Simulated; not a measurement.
A starting guess for Ir:

```
CELL_PARAMETERS angstrom
      0.00000     1.92000     1.92000
      1.92000     0.00000     1.92000
      1.92000     1.92000     0.00000
ATOMIC_POSITIONS crystal
  Ir 0.00000 0.00000 0.00000
```

What pressure does DFT-r²SCAN with PAW potentials find here?

1.3 GPa.

Cell and atoms are relaxed under the start's symmetry. What changes?

The volume grows by 0.4 % and the energy changes by 0 meV/atom; space group Fm-3m. Structure at the end of this relaxation, on a 15×15×15 k-mesh:
```
CELL_PARAMETERS angstrom
      0.00000     1.92227     1.92227
      1.92227     0.00000     1.92227
      1.92227     1.92227     0.00000
ATOMIC_POSITIONS crystal
  Ir 0.00000 0.00000 0.00000
```

The cell was relaxed with r²SCAN under the symmetry of its start. No spin polarisation was allowed. Scalar-relativistic: spin–orbit coupling is off unless named, which matters more the heavier the elements.

Potentials: the earlier of the program's two PAW sets. The files were generated under PBE; for other functionals the program regenerates the frozen cores, and for LDA and PBEsol the local potential too.
